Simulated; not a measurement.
W$_{2}$CS$_{2}$:
```yaml
crystal:
  lattice:
    - [3.09499, 0.00000, 0.00000]
    - [-1.54750, 2.68034, 0.00000]
    - [0.00000, 0.00000, 38.00000]
  atoms:
    - { symbol: S, position: [0.33333, 0.66667, 0.42284] }
    - { symbol: W, position: [0.66667, 0.33333, 0.46507] }
    - { symbol: C, position: [0.00000, 0.00000, 0.50102] }
    - { symbol: W, position: [0.33333, 0.66667, 0.53418] }
    - { symbol: S, position: [0.00000, 0.00000, 0.57716] }
```
The layer is periodic in x and y and isolated along z.

Relaxed with PBE.

Problem. All from DFT-PBE with PAW potentials, unless another level is named. Give the electronic character.

Solution. metallic.

Problem. What about the work function?

Solution. 5.03 from the upper, 4.67 eV from the lower vacuum level.

Problem. What about the gap with spin–orbit coupling?

Solution. none.

Space group P3m1 (M2XT2 MXene (mixed sites)-type). The layer was typed in or built on a layer type; whether it exists free-standing was not checked. Symmetry was held in the PBE relaxation; whether a distortion lowers the energy is not shown. No spin polarisation was allowed. Scalar-relativistic: spin–orbit coupling is off unless named, which matters more the heavier the elements.

Potentials: the later of the program's two PAW sets.
